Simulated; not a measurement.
# Convex hull of Ti–Si

Theory: DFT PBE, scalar-relativistic, plane waves, PAW. All cells share a 420 eV cutoff and Γ-centred k meshes spaced at most about 0.3 Å⁻¹ (about 0.25 or finer for metals, 2π included). No spin polarisation.

The zero of energy is the elements' standard structures at the same level; no fitted shifts are applied.

All energies are static (0 K, no zero-point motion). For metals, differences of a few meV/atom aren't resolved.

Database cells and invented structures were relaxed alike (other known phases may be missing); the table has the lowest at each composition. The Crystallography Open Database lists cells of TiSi, TiSi2 in space groups or compositions that no row was matched to. With those missing, distances from the hull are lower bounds, and a phase on this hull needn't be on the true one. Materials Project cells can be hypothetical. The lowest database cells of Ti (-0.005) and Si (-0.001) lie slightly below the reference, and the hull starts from those values.

```tsv
phase	lowest structure	reached from	V (Å³/atom)	ΔE_f (eV/atom)	above hull (eV/atom, at least)	gap on mesh (eV)
Ti2Si	P6/mmm (No. 191)	TbGa2 type (P6/mmm)	14.8	-0.217	0.472	0.00
Ti5Si3	P6_3/mcm (No. 193)	a Materials Project cell	15.5	-0.774	0.000	0.00
Ti3Si2	Pm-3m (No. 221)	random cell	18.8	0.251	1.032	0.00
Ti5Si4	P4_12_12 (No. 92)	a Materials Project cell	15.2	-0.795	0.000	0.00
TiSi	Pnma (No. 62)	a Materials Project cell	14.9	-0.774	0.000	0.00
TiSi2	Cmcm (No. 63)	a Materials Project cell	14.3	-0.566	0.000	0.00
TiSi3	R-3m (No. 166)	AlF3 type (R-3c), changed on relaxing	22.9	0.531	0.956	0.00
```

On the hull of the phases computed: Ti5Si3, Ti5Si4, TiSi, TiSi2. The deepest is Ti5Si4 at -0.795 eV/atom.

Ti2Si in this cell would release 0.47 eV/atom by parting into 11.1 % Ti + 88.9 % Ti5Si3 (shares of atoms). TiSi3 in this cell would release 0.96 eV/atom by parting into 25.0 % Si + 75.0 % TiSi2 (shares of atoms). Ti3Si2 in this cell would release 1.03 eV/atom by parting into 36.0 % Ti5Si4 + 64.0 % Ti5Si3 (shares of atoms). Some types were kept out of the candidates beforehand, so the set may lack a known form.
